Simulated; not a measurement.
BaGaHO₂ (P4/mmm), relaxed with r²SCAN (plane waves, PAW): a = 3.980 Å, b = 3.980 Å, c = 3.898 Å, α = 90.00°, β = 90.00°, γ = 90.00°.

* **gap (eV)**: 0.88
* **ΔH_f (eV/atom)**: -1.84
* **B₀ by P(V) fit (GPa)**: 125
* **K_Hill (GPa)**: 127
* **G_Hill (GPa)**: 84.2
* **electron conductivity mass (mₑ)**: 0.18
* **Θ_D (K)**: 515

Task: The same phase is relaxed and computed with PBEsol in the same code. What are the cell and these values now?

Result: a = b = 3.9758 Å, c = 3.8471 Å, α = β = γ = 90.00°.

* **gap (eV)**: 0.35
* **ΔH_f (eV/atom)**: -1.73
* **B₀ by P(V) fit (GPa)**: 122
* **K_Hill (GPa)**: 123
* **G_Hill (GPa)**: 81.4
* **electron conductivity mass (mₑ)**: 0.12
* **Θ_D (K)**: 505

Typed or built starts, not in the databases checked: BaGaHO2, P4/mmm (Ba on 1d, Ga on 1a, O on 2f, H on 1b). All cells were relaxed under the symmetry of their starts (and spin orders); stability against distortions was not tested throughout. Scalar-relativistic: spin–orbit coupling is off unless named, which matters more the heavier the elements.

Potentials: the earlier of the program's two PAW sets. The files were generated under PBE; for other functionals the program regenerates the frozen cores, and for LDA and PBEsol the local potential too.

The program is a plane-wave DFT code.

Formation energies count from the lowest solids of the elements computed at the same level, not from gases.
